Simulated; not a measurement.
# Relaxation of CrReSi

These are results of DFT PBE, scalar-relativistic, plane waves, PAW, not measurements. (420 eV cutoff, 20×20×20 k-mesh, Gaussian smearing of 0.10 eV, no spin polarisation)

What was changed in AlReSi: Al → Cr on all its sites, cell and atoms relaxed.

Spin–orbit coupling is left out, which can shift energies with elements as heavy as these.

Input:

```yaml
crystal:
  lattice:
    - [-1.4714043992, 1.4714043992, 4.3945080484]
    - [1.4714043992, -1.4714043992, 4.3945080484]
    - [1.4714043992, 1.4714043992, -4.3945080484]
  atoms:
    - { symbol: Cr, position: [0.6707576958, 0.6707576958, 0.0] }
    - { symbol: Si, position: [0.3275570794, 0.3275570794, 0.0] }
    - { symbol: Re, position: [1.0016852348, 1.0016852348, 0.0] }
basis:
  ecutwfc: 420
kpoints:
  mp_grid: { grid: [20, 20, 20] }
hamiltonian:
  xc: pbe
scf:
  occupations: { method: gaussian, width: 0.1 }
output:
  forces: true
  stress: true
  eigenvalues: true
relax:
  adjacent_minimum: "off"
  f_tol: 0.01
  max_steps: 60
  cell: { stress_tol: 0.1 }
```

F is the free energy. Steps run on the plane waves of an earlier cell, but the last one, and at times one on the way, on a freshly chosen basis, so a repeated geometry can differ a little in energy.

Steps:

```tsv
step	F − F(1) (eV)	largest force component (eV/Å)	V (Å³/atom)	P (GPa)
1	0.0000	0.149	12.686	-0.05
2	-0.0007	0.026	12.684	-0.12
3	-0.0008	0.007	12.678	0.01
4	-0.0008	0.007	12.678	0.01
```

Relaxed structure:

```xyz
3
Lattice="-1.4715 1.4715 4.3915 1.4715 -1.4715 4.3915 1.4715 1.4715 -4.3915" Properties=species:S:1:pos:R:3 pbc="T T T"
Cr    0.0000    0.0000    5.8969
Si    0.0000    0.0000    2.8765
Re    0.0000    0.0000    8.7928
```

The structure is tetragonal, space group I4mm (No. 107). The conventional cell has a = 2.943 Å, b = 2.943 Å, c = 8.783 Å, α = 90.00°, β = 90.00°, γ = 90.00°. Cr (site symmetry 4mm) is surrounded by 4 Si at 2.49 Å and 4 Re at 2.56 Å. Around Si (site symmetry 4mm) lie 4 Cr at 2.49 Å and 4 Re at 2.58 Å. Re (site symmetry 4mm) has 5 Cr at 2.56 to 2.90 Å and 5 Si at 2.58 to 2.87 Å and 4 Re at 2.94 Å as nearest neighbours.

The run converged. The run took of the order of 3 core-minutes.